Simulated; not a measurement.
# How much do the gradients of MgAu4Se4Cl4O12 depend on the method?

Cell: a Materials Project structure (computed, not necessarily an observed phase).

```xyz
25
Lattice="4.5677 0.0000 0.0000 -0.7289 9.8346 0.0000 -0.4365 -0.6865 11.2929" Properties=species:S:1:pos:R:3 pbc="T T T"
Mg   -0.1190    5.6562   10.5303
Se    0.2712    8.3103    8.5459
Se    2.9374    7.0426    1.3064
Se    0.4367    2.4281   10.4198
Se    3.1552    1.0396    3.0238
Au    3.8430    4.3637    6.7797
Au    4.4839    0.1953    0.0603
Au   -0.2916    3.9767    2.0501
Au    3.4967    9.4192    5.7713
Cl    2.6701    4.5641    3.5888
Cl    1.5584    4.7073    7.2754
Cl    2.9846    1.5230    6.0804
Cl    0.3108    7.5860    5.4864
O     1.0323   -0.5748   10.0467
O     1.2788    3.5071    0.7971
O    -0.4780    6.8789    9.0222
O     3.5974    1.3619   10.6852
O    -0.4334    3.7803    9.9075
O    -0.3657    8.1450    0.7097
O     1.7965    5.9605   11.1161
O    -0.0401    2.1220    2.8101
O     3.4881    9.1703    7.7823
O    -0.2869    5.8504    1.2532
O     2.9639    0.3201    1.4387
O     3.3908    9.5949    3.7334
```

Atom numbers follow the list; atoms alike are taken as one site, whose name carries the number of the first.

First run. Computed with an electronic-structure code: DFT, PBE, plane waves and PAW, scalar-relativistic, 420 eV cutoff, Γ-centred 7×4×3 k-points, Fermi–Dirac smearing 0.05 eV.

```json
{"site": "Mg", "atom": "1", "V_zz (10²¹ V/m²)": "2.00", "η": "0.71"}
{"site": "Se2", "atom": "2", "V_zz (10²¹ V/m²)": "-31.6", "η": "0.29"}
{"site": "Se3", "atom": "3", "V_zz (10²¹ V/m²)": "-30.4", "η": "0.13"}
{"site": "Se4", "atom": "4", "V_zz (10²¹ V/m²)": "-32.9", "η": "0.24"}
{"site": "Se5", "atom": "5", "V_zz (10²¹ V/m²)": "-29.9", "η": "0.18"}
{"site": "Au6", "atom": "6", "V_zz (10²¹ V/m²)": "-13.26", "η": "0.38"}
{"site": "Au7", "atom": "7", "V_zz (10²¹ V/m²)": "-9.58", "η": "0.36"}
{"site": "Au8", "atom": "8", "V_zz (10²¹ V/m²)": "-12.54", "η": "0.71"}
{"site": "Au9", "atom": "9", "V_zz (10²¹ V/m²)": "-12.04", "η": "0.99"}
{"site": "Cl10", "atom": "10", "V_zz (10²¹ V/m²)": "29.1", "η": "0.06"}
{"site": "Cl11", "atom": "11", "V_zz (10²¹ V/m²)": "24.3", "η": "0.43"}
{"site": "O17", "atom": "17", "V_zz (10²¹ V/m²)": "-15.55", "η": "0.76"}
{"site": "O20", "atom": "20", "V_zz (10²¹ V/m²)": "13.42", "η": "0.06"}
{"site": "O25", "atom": "25", "V_zz (10²¹ V/m²)": "14.01", "η": "0.90"}
```

Second run. The same atoms and settings, except that the functional is r2SCAN and the cutoff is 500 eV.

Question: What does the second run give?

Answer: 

| site | atom | V_zz | η | change of V_zz |
| --- | --- | --- | --- | --- |
| Mg | 1 | 2.05 | 0.69 | +0.05 |
| Se2 | 2 | -33.8 | 0.28 | -2.16 |
| Se3 | 3 | -32.6 | 0.14 | -2.19 |
| Se4 | 4 | -34.9 | 0.23 | -2.08 |
| Se5 | 5 | -32.0 | 0.17 | -2.10 |
| Au6 | 6 | -20.7 | 0.20 | -7.41 |
| Au7 | 7 | -5.41 | 0.51 | +4.17 |
| Au8 | 8 | 7.45 | 0.99 | – |
| Au9 | 9 | 8.79 | 0.69 | – |
| Cl10 | 10 | 28.7 | 0.05 | -0.45 |
| Cl11 | 11 | 22.9 | 0.42 | -1.40 |
| O17 | 17 | -16.06 | 0.75 | -0.51 |
| O20 | 20 | 14.20 | 0.08 | +0.78 |
| O25 | 25 | 14.65 | 0.90 | +0.64 |

The largest change of V_zz along a kept axis is on Au6, from -13.26 to -20.7. In per cent, |V_zz| changes by +2 on Mg, +6 to +7 on Se, -44 to +56 on Au, -6 to -2 on Cl, +3 to +6 on O (all sites that start above 0.5, bar those whose gradient vanishes or changes sign or whose main axis turns by over 40°). Where |V_zz| stays above 0.1 and the axes keep their order, η moves most on Au6, from 0.38 to 0.20. On Au8, Au9 the largest principal value lies along another axis in the second run, so the two V_zz can't be compared directly. The table leaves out 11 of the 25 sites, with |V_zz| up to 27.88; their tensors move by 0.87 at most along any direction. The statements above cover all sites.

Spin–orbit coupling is left out, which by the program's warning shifts gradients at and beside heavy atoms such as Au by some per cent, and by up to a factor of two.
For the first run: The largest force is 0.3 eV/Å, so the atoms aren't at the calculated equilibrium and relaxing them would move these values.
For the second run: At this cell the principal stresses reach 5 GPa in size with r2SCAN, which can matter for small gradients. The largest force is 1.2 eV/Å, so the atoms aren't at the calculated equilibrium and relaxing them would move these values. With these PAW files V_zz is typically within 2 to 3 % of all-electron values, but misses above 10 % occur on Au.

Run times: of two timed runs behind this (inputs of 25 atoms), the shorter needed 9.9 min of wall time and the longer 15 min, on 2 threads of Intel Xeon at 2.5 GHz (Skylake/Cascade Lake). Launch command: `dft run input.yaml --threads 2 --pin off --max-ram 5120MiB --backend cpu --events-out ev --progress --plain --runs-dir out`. The hosts were shared with other jobs. The program was a development build.
